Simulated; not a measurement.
ZnS in space group R3m (No. 160; Pearson symbol hR6), DFT-PBE with PAW potentials, all energies at zero smearing, with the estimated change up to a 700 eV cutoff added, with one set of potentials and settings (totals compare only within such a set). Cell of 6 atoms (3 Zn, 3 S): -12668.202 eV.

```tsv
element	reference phase	E (eV/atom)
Zn	C2/m, 3 atoms in the cell	-3319.0295
S	Fddd, 32 atoms in the cell	-902.0599
```

Formation energy per atom, worked out: (-12668.202 − 3×(-3319.0295) − 3×(-902.0599))/6 = -0.822 eV/atom (-79 kJ per mol of atoms), at 0 K, without zero-point energy or fitted corrections.

The first step of the workflow began from a Materials Project structure, measured or hypothetical; the Crystallography Open Database files this formula in space group No. 160, but the cells were not matched. It is not the phase usual at ambient conditions (space group No. 186, 216). Symmetry was held in the PBE relaxation; its stability against distortions is not shown here. The references are the lowest solids computed at this level, not always the standard phases.

Potentials: the later of the program's two PAW sets.
